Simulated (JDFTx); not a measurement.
An input for JDFTx (a modified build) (Na(0001), linear PCM (GLSSA13), water, 1 M KCl; bohr, hartree) and the course of its log:

```
lattice \
  6.9707654147 3.4853827073 0.0000000000 \
  0.0000000000 6.0368599482 0.0000000000 \
  0.0000000000 0.0000000000 47.9990435655
coords-type Lattice
ion Na 0.6666666668 0.6666666668 -0.1851138780 0
ion Na 0.0000000002 0.0000000002 -0.0617046260 0
ion Na 0.6666666668 0.6666666668 0.0617046260 0
ion Na 0.0000000002 0.0000000002 0.1851138780 0
ion-species pseudo/na_pbe_v1.5.upf
elec-cutoff 20 100
elec-ex-corr gga-PBE
coulomb-interaction Slab 001
coulomb-truncation-embed 0 0 0
kpoint-folding 6 6 1
elec-smearing Fermi 0.01
elec-n-bands 28
electronic-scf nIterations 100 energyDiffThreshold 1e-08
fluid LinearPCM
pcm-variant GLSSA13
fluid-solvent H2O
fluid-cation K+ 1
fluid-anion Cl- 1
fluid-minimize nIterations 400 knormThreshold 1e-11
wavefunction read vac.wfns
elec-initial-eigenvals vac.eigenvals
dump-name f0.$VAR
dump End State Ecomponents EigStats BandEigs Forces ElecDensity IonicPositions Fillings Kpoints Dtot FluidDebug BoundCharge FluidDensity
```

```
[one cycle in 5 is shown, and the last three; fluid-solver lines are left out]
	FillingsUpdate:  mu: -0.083311913  nElectrons: 36.000000
SCF: Cycle:  0   F: -190.691102258911911   dF: -1.062e-03   |Residual|: 3.200e-03   |deigs|: 1.038e-03
	FillingsUpdate:  mu: -0.062148213  nElectrons: 36.000000
SCF: Cycle:  5   F: -190.691511017289059   dF: +6.546e-04   |Residual|: 3.166e-03   |deigs|: 1.137e-02
	FillingsUpdate:  mu: -0.055260836  nElectrons: 36.000000
SCF: Cycle: 10   F: -190.685684351984435   dF: -3.486e-03   |Residual|: 8.726e-03   |deigs|: 3.538e-03
	FillingsUpdate:  mu: -0.077009101  nElectrons: 36.000000
SCF: Cycle: 15   F: -190.691382084625275   dF: +7.750e-04   |Residual|: 2.609e-03   |deigs|: 3.862e-03
	FillingsUpdate:  mu: -0.065137908  nElectrons: 36.000000
SCF: Cycle: 20   F: -190.692805415131460   dF: -1.285e-04   |Residual|: 1.733e-03   |deigs|: 4.010e-03
	FillingsUpdate:  mu: -0.063133587  nElectrons: 36.000000
SCF: Cycle: 25   F: -190.693082511341117   dF: -2.041e-03   |Residual|: 1.862e-03   |deigs|: 3.779e-03
	FillingsUpdate:  mu: -0.067571433  nElectrons: 36.000000
SCF: Cycle: 30   F: -190.692444535066443   dF: +8.249e-05   |Residual|: 1.508e-03   |deigs|: 4.910e-03
	FillingsUpdate:  mu: -0.065544125  nElectrons: 36.000000
SCF: Cycle: 35   F: -190.693498650656636   dF: +1.014e-04   |Residual|: 1.179e-03   |deigs|: 1.078e-03
	FillingsUpdate:  mu: -0.064162976  nElectrons: 36.000000
SCF: Cycle: 40   F: -190.693384576663846   dF: +5.531e-05   |Residual|: 1.248e-03   |deigs|: 7.120e-04
	FillingsUpdate:  mu: -0.062219428  nElectrons: 36.000000
SCF: Cycle: 45   F: -190.693025084902587   dF: +5.329e-04   |Residual|: 2.718e-03   |deigs|: 2.633e-03
	FillingsUpdate:  mu: -0.060594092  nElectrons: 36.000000
SCF: Cycle: 50   F: -190.691689243542612   dF: +1.113e-03   |Residual|: 2.917e-03   |deigs|: 3.181e-03
	FillingsUpdate:  mu: -0.057489133  nElectrons: 36.000000
SCF: Cycle: 55   F: -190.688651501500829   dF: +1.339e-03   |Residual|: 5.630e-03   |deigs|: 1.569e-03
	FillingsUpdate:  mu: -0.061873056  nElectrons: 36.000000
SCF: Cycle: 60   F: -190.693192827435553   dF: +8.110e-05   |Residual|: 2.240e-03   |deigs|: 1.770e-03
	FillingsUpdate:  mu: -0.062942249  nElectrons: 36.000000
SCF: Cycle: 65   F: -190.692935673955077   dF: -8.141e-04   |Residual|: 1.467e-03   |deigs|: 3.632e-03
	FillingsUpdate:  mu: -0.061756715  nElectrons: 36.000000
SCF: Cycle: 70   F: -190.692982328639317   dF: -1.793e-03   |Residual|: 2.520e-03   |deigs|: 2.605e-03
	FillingsUpdate:  mu: -0.061079988  nElectrons: 36.000000
SCF: Cycle: 75   F: -190.691855297750976   dF: +1.424e-03   |Residual|: 2.773e-03   |deigs|: 7.587e-03
	FillingsUpdate:  mu: -0.058892323  nElectrons: 36.000000
SCF: Cycle: 80   F: -190.687354692373589   dF: +3.154e-03   |Residual|: 6.922e-03   |deigs|: 1.700e-03
	FillingsUpdate:  mu: -0.057426708  nElectrons: 36.000000
SCF: Cycle: 85   F: -190.689160865397128   dF: +3.685e-03   |Residual|: 5.095e-03   |deigs|: 6.190e-03
	FillingsUpdate:  mu: -0.061662297  nElectrons: 36.000000
SCF: Cycle: 90   F: -190.693103065620306   dF: +2.281e-04   |Residual|: 2.658e-03   |deigs|: 8.213e-04
	FillingsUpdate:  mu: -0.061806218  nElectrons: 36.000000
SCF: Cycle: 95   F: -190.693051824803888   dF: -1.518e-04   |Residual|: 1.678e-03   |deigs|: 1.714e-03
	FillingsUpdate:  mu: -0.061816276  nElectrons: 36.000000
SCF: Cycle: 97   F: -190.693082740684417   dF: -6.667e-05   |Residual|: 1.780e-03   |deigs|: 1.183e-03
	FillingsUpdate:  mu: -0.059803267  nElectrons: 36.000000
SCF: Cycle: 98   F: -190.691834732846502   dF: +1.248e-03   |Residual|: 2.811e-03   |deigs|: 5.591e-03
	FillingsUpdate:  mu: -0.061018507  nElectrons: 36.000000
SCF: Cycle: 99   F: -190.692703640560211   dF: -8.689e-04   |Residual|: 1.800e-03   |deigs|: 2.277e-03
SCF: None of the convergence criteria satisfied after 100 iterations.
IonicMinimize: Iter:   0  F: -190.692703640560211  |grad|_K:  0.000e+00
IonicMinimize: Converged (|grad|_K<1.000000e-04).
```

This run gave no converged result. The electronic loop ended without meeting its threshold, so the last energy, levels and forces aren't results.
